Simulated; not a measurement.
A run. Input:

Input:
```yaml
crystal:
  lattice:
    - [3.1486815378, 0.0, 0.0]
    - [0.0, 3.1486815378, 0.0]
    - [0.0, 0.0, 3.1486815378]
  atoms:
    - { symbol: Zn, position: [0.5, 0.5, 0.5] }
    - { symbol: Au, position: [0.0, 0.0, 0.0] }
kpoints:
  mp_grid: { grid: [13, 13, 13] }
  band_path:
    path:
      - [[0.0, 0.0, 0.0], [0.0, 0.5, 0.0], [0.5, 0.5, 0.0], [0.0, 0.0, 0.0], [0.5, 0.5, 0.5], [0.0, 0.5, 0.0]]  # Γ-X-M-Γ-R-X
      - [[0.5, 0.5, 0.5], [0.5, 0.5, 0.0]]  # R-M
    npoints: 18
hamiltonian:
  xc: r2scan
  pseudopotentials: { kind: paw }
scf:
  n_extra_bands: 8
  convergence: { dr2_threshold: 0.0000000001 }
  occupations: { method: gaussian, width: 0.1 }
checkpoint: { write: metal.run }
output:
  forces: true
  stress: true
  eigenvalues: true
  cutoff_correction: 700 eV
  dos:
    e_range: [-15.0, 12.0]
    de: 0.05
    nscf_kmesh: { grid: [20, 20, 20] }
    projected: { site_lists: { cell: [Au, Zn] } }
```

Output (shortened):

```
Pseudopotential: Zn, paw, valence charge 12
Pseudopotential: Au, paw, valence charge 19
Functional definition: r2SCAN
Crystal: 2 atoms, lattice volume = 31.217 Å³
Basis set: ecut = 500 eV, 751 PW (Γ), exchange–correlation on 96×96×96 points (64 copies of the dense FFT grid, shifted against one another)
Bands: 24, of which v1, the nominal top of the filled ones, is band 16 counted from 1 (15 counted from 0)
Symmetry: 48 space group operations
Space group: Pm-3m (ITA 221), of the structure as read, at distance tolerance 3.1e-5 Å
k-points: 84 of 2197
SCF iter   1: F=—  HF=-16489.632613 eV  |F-HF|=—  |Δ(HF+E_count)|=         —  Δρ=1.87e-2  dr2=7.52e-2  dr2_τ=9.09e-3  ethr=1.77e-3  ⟨swp⟩=5.0  Hψ=8410  notcnv=0  defer=23
preconditioner: auto → none
SCF iter   2: F=—  HF=-16489.618783 eV  |F-HF|=—  |Δ(HF+E_count)|=   1.38e-2  Δρ=4.64e-3  dr2=7.78e-3  dr2_τ=1.06e-3  ethr=2.43e-4  ⟨swp⟩=2.0  Hψ=4116  notcnv=0  defer=220
SCF iter   3: F=—  HF=-16489.618559 eV  |F-HF|=—  |Δ(HF+E_count)|=   2.24e-4  Δρ=4.57e-3  dr2=4.34e-3  dr2_τ=6.04e-4  ethr=2.51e-5  ⟨swp⟩=2.0  Hψ=3240  notcnv=0  defer=220
SCF iter   4: F=—  HF=-16489.617679 eV  |F-HF|=—  |Δ(HF+E_count)|=   8.80e-4  Δρ=1.07e-3  dr2=3.91e-4  dr2_τ=4.25e-5  ethr=1.40e-5  ⟨swp⟩=2.1  Hψ=2986  notcnv=0  defer=220
SCF iter   5: F=—  HF=-16489.617572 eV  |F-HF|=—  |Δ(HF+E_count)|=   1.07e-4  Δρ=2.47e-4  dr2=1.18e-5  dr2_τ=1.40e-6  ethr=1.26e-6  ⟨swp⟩=2.4  Hψ=3575  notcnv=0  defer=224
SCF iter   6: F=—  HF=-16489.617592 eV  |F-HF|=—  |Δ(HF+E_count)|=   2.05e-5  Δρ=6.02e-5  dr2=7.85e-7  dr2_τ=4.60e-8  ethr=3.79e-8  ⟨swp⟩=2.0  Hψ=3082  notcnv=0  defer=224
SCF iter   7: F=—  HF=-16489.617578 eV  |F-HF|=—  |Δ(HF+E_count)|=   1.36e-5  Δρ=1.21e-5  dr2=3.95e-8  dr2_τ=5.56e-10  ethr=2.53e-9  ⟨swp⟩=2.0  Hψ=3082  notcnv=0  defer=224
SCF iter   8: F=—  HF=-16489.617579 eV  |F-HF|=—  |Δ(HF+E_count)|=   1.04e-8  Δρ=1.25e-6  dr2=2.31e-10  dr2_τ=1.08e-11  ethr=1.27e-10  ⟨swp⟩=2.0  Hψ=2578  notcnv=0  defer=224
SCF iter   9: F=-16489.617579 eV  HF=-16489.617579 eV  |F-HF|=0.00e0  |Δ(HF+E_count)|=  5.35e-10  Δρ=1.38e-7  dr2=5.54e-12  dr2_τ=3.83e-13  ethr=1.00e-12  ⟨swp⟩=9.3  Hψ=8529  notcnv=0
SCF 1 converged in 9 iterations: F = -16489.617579 eV  dr2 = 5.54e-12
NSCF: frozen V_eff on 110 k-points
NSCF: frozen V_eff on 286 k-points
SCF converged after 9 iterations
Free energy (F): -16489.617579 eV
Harris-Foulkes:  -16489.617579 eV  (|F-HF|=0.00e0)
Internal energy: -16489.613061 eV  (E = F + TS)
E sigma→0 (E₀):  -16489.615320 eV
Entropy (-TS):   -0.004518 eV (-2.259 meV/atom)
Estimated correction to a cutoff of 700 eV: -0.002277 eV
Fermi energy:    16.977486 eV
--- Per-component energies (eV) ---
  E_band       = -192.633118
  E_kinetic    = 735.988846
  E_local      = -3263.980486  (includes V_loc(G=0)·N_el)
  E_nonlocal   = 691.018734
  E_hartree    = 1382.807223
  E_xc         = -342.878000
  E_vxc        = -362.168700  (∫ρ·V_xc dr)
  E_paw        = -11579.692825  (= ΣΔE_a)
  E_vpaw       = -783.427737  (= ΣTr[D̂ρ^β])
  E_aug_tail   = 0.000868  (compensation charges beyond the density's cutoff)
  E_vtau       = 24.320960  (kinetic-family band-sum trace: ∫τ·v_τ [+ j·A + Jᵃ·Aᵃ] dr)
  E_ewald      = -4112.518478
  E_core_change = -0.358942  (= ΣΔE_core)
  E_smearing   = -0.004518  (= −TS)
  E_closure    = 0.000000  (closes the sum)
  Σ components = -16489.617579   (vs F -16489.617579, Δ=0.00e0)
  [band-id]    e_kinetic+e_local+e_nonlocal+2·e_hartree+e_vxc+e_vpaw+e_augmentation_tail+e_vtau = -192.633069   (vs E_band -192.633118, Δ=4.82e-5)
--- Forces (eV/Å), atoms counted from 1 ---
  atom   1  Zn     0.00000000     0.00000000     0.00000000
  atom   2  Au     0.00000000     0.00000000     0.00000000
  max |Σ_I F_I| component: 0.0 eV/Å
--- Stress (GPa, compression-positive) ---
        0.000051       0.000000       0.000000
        0.000000       0.000051       0.000000
        0.000000       0.000000       0.000051
  P = ⅓ Tr σ = 0.0001 GPa (0.001 kbar)
--- Band table (eV; the first three rows and the last of 84) ---
  k-point 0: bands = ["-91.5199", "-42.3474", "-42.3474", "-42.3474", "5.9021", "8.4182", "8.4182", "9.1266", "9.1266", "9.1266", "11.1585", "11.1585", "12.9080", "12.9080", "12.9080", "22.1685", "22.1685", "22.1685", "26.3617", "29.4018", "29.4018", …
  k-point 1: bands = ["-91.5199", "-42.3500", "-42.3472", "-42.3472", "6.0120", "8.4419", "8.4504", "9.1255", "9.1255", "9.1356", "11.1414", "11.1886", "12.8261", "12.8261", "12.8991", "21.3085", "22.3733", "22.3733", "26.8774", "29.2894", "29.9201", …
  k-point 2: bands = ["-91.5197", "-42.3571", "-42.3467", "-42.3467", "6.3358", "8.5097", "8.5391", "9.1227", "9.1227", "9.1606", "11.0921", "11.2731", "12.6098", "12.6098", "12.8744", "19.6446", "22.9586", "22.9586", "27.4435", "28.9863", "31.5410", …
  k-point 83: bands = ["-91.5167", "-42.3834", "-42.3834", "-42.3834", "8.8263", "8.8553", "8.8553", "9.4277", "9.4277", "10.1400", "10.2070", "10.2070", "13.4949", "13.4949", "18.6949", "19.2991", "20.6822", "20.6822", "21.5090", "23.3288", "23.3288", …
```

Cost: very roughly 40 core-seconds on shared cores.

The r²SCAN relaxation kept the symmetry of its start. Spin–orbit coupling is left out wherever it is not named.

Potentials: the later of the program's two PAW sets.

The program is a plane-wave DFT code.
